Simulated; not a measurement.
Problem. Each is relaxed and computed with plane-wave PAW r²SCAN. Which is the only metal?
A) NaF, P6_3/mmc (Na on 2d, F on 2c)
B) InP, wurtzite
C) CrAuS2, R-3m (Au on 3a, Cr on 3b, S on 6c)
D) EuPAu, P6_3/mmc (Eu on 2a, P on 2c, Au on 2d)

Solution. D, EuPAu, P6_3/mmc (Eu on 2a, P on 2c, Au on 2d). EuPAu: metal; InP: gap 1.10 eV (direct); CrAuS2: gap 1.11 eV (indirect); NaF: gap 6.33 eV (direct). Caveat: open 4f shells can settle in a state that is not the lowest. Spin orders computed, not proven ground states: EuPAu, P6_3/mmc (Eu on 2a, P on 2c, Au on 2d) ferromagnetic; CrAuS2, R-3m (Au on 3a, Cr on 3b, S on 6c) ferromagnetic. Typed or built starts, not in the databases checked: NaF, P6_3/mmc (Na on 2d, F on 2c). Not the usual ambient phase: InP, wurtzite; NaF, P6_3/mmc (Na on 2d, F on 2c). Standing as an ambient phase not checked: EuPAu, P6_3/mmc (Eu on 2a, P on 2c, Au on 2d); CrAuS2, R-3m (Au on 3a, Cr on 3b, S on 6c). All cells were relaxed under the symmetry of their starts (and spin orders); stability against distortions was not tested throughout. No Hubbard U is applied. Spin–orbit coupling is left out wherever it is not named.

Potentials: the later of the program's two PAW sets.
